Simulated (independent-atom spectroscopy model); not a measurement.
Simulated ion backscattering from a thin film (Rutherford cross sections with L'Ecuyer screening, mean atomic weights, no energy loss or resonances); ideal resolution, and atoms about as light as the ion give no peak. Conditions: 2 MeV ⁴He ions, scattering angle 160°.

Q: Which composition gives this spectrum?

```csv
energy (keV),relative intensity
155,0.68
872,42.2
1507,100.0
```

In this model the signal per atom, relative to the largest, is 0.00677 for the peak at 155, 0.121 for the peak at 872, 1.00 for the peak at 1507.

A. Li₂Mn₂F₇
B. Li₅MnF₈
C. LiMn₂F₇
D. Li₄MnF₇

A: A. Assignments: 155 Li, 872 F, 1507 Mn. Intensity over signal per atom gives Li 0.68/0.00677 ≈ 100, F 42.2/0.121 ≈ 350, Mn 100.0/1.00 ≈ 100, in the ratio 2 : 7 : 2.
